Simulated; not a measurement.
An input:

Input:
```yaml
crystal:
  lattice:
    - [0.0, 2.8639596135, 2.8639596135]
    - [2.8639596135, 0.0, 2.8639596135]
    - [2.8639596135, 2.8639596135, 0.0]
  atoms:
    - { symbol: Al, position: [0.0, 0.0, 0.0] }
    - { symbol: As, position: [0.75, 0.75, 0.75] }
kpoints:
  mp_grid: { grid: [8, 8, 8] }
basis: { xc_grid: 2 }
hamiltonian:
  xc: pbe
  pseudopotentials: { kind: paw }
scf:
  occupations: { method: gaussian, width: 0.01 }
relax:
  f_tol: 0.01
  max_steps: 60
  cell: { stress_tol: 0.008 }
output: { eigenvalues: true }
```

Problem. How many symmetry operations and irreducible k-points will the run report?

Solution. 24 operations, 29 of 512 k-points.

Problem. With a cutoff of 420 eV, how many plane waves at Γ?

Solution. 941.

It took around 4 core-seconds (rough) on shared server cores.

Space group F-43m (zinc blende). Symmetry was held in the PBE relaxation.

Potentials: the later of the program's two PAW sets.

The program is a plane-wave DFT code.
